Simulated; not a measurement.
BeS:
```
BeS
1.0
    3.39886     0.00000     0.00000
   -1.69943     2.94350     0.00000
    0.00000     0.00000     7.67234
Be S
3 3
Direct
  0.50000   0.00000   0.00000
  0.00000   0.50000   0.33333
  0.50000   0.50000   0.66667
  0.50000   0.00000   0.50000
  0.00000   0.50000   0.83333
  0.50000   0.50000   0.16667
```

Relaxed with LDA. Special points in fractions of this cell's reciprocal vectors: Γ (0.000, 0.000, 0.000); M (0.500, 0.000, 0.000); K (0.333, 0.333, 0.000); A (0.000, 0.000, 0.500); L (0.500, 0.000, 0.500); H (0.333, 0.333, 0.500).

Question: List the band energies nearest the valence-band maximum at these points for LDA in a plane-wave PAW code.

Answer: In eV from the valence-band maximum; about four levels below and three above (degenerate sets whole), none deeper than 8.9 eV; points with the same levels are listed once.

```
k                          below                above
-  -----------------------------  -------------------
Γ         -0.73 -0.73 -0.35 0.00       3.89 3.89 4.98
M        -2.35 -2.29 -1.88 -1.73       2.44 2.61 3.68
K  -4.21 -4.21 -2.64 -1.80 -1.80       4.02 4.11 4.11
A        -0.79 -0.51 -0.51 -0.41  3.34 5.02 5.14 5.14
L        -2.60 -2.18 -1.71 -1.38       3.01 3.64 4.02
H        -3.42 -3.42 -2.80 -1.36  4.36 4.88 5.90 5.90
```

Space group P6_422. The start of the workflow was typed in or built on a structure type; neither database checked (COD, Materials Project) lists it. COD files the formula under space group No. 216. Whether it is the stable phase at ambient conditions was not checked. Symmetry was held in the LDA relaxation; whether a distortion lowers the energy is not shown.

Potentials: the earlier of the program's two PAW sets. The files were generated under PBE; for other functionals the program regenerates the frozen cores, and for LDA and PBEsol the local potential too.
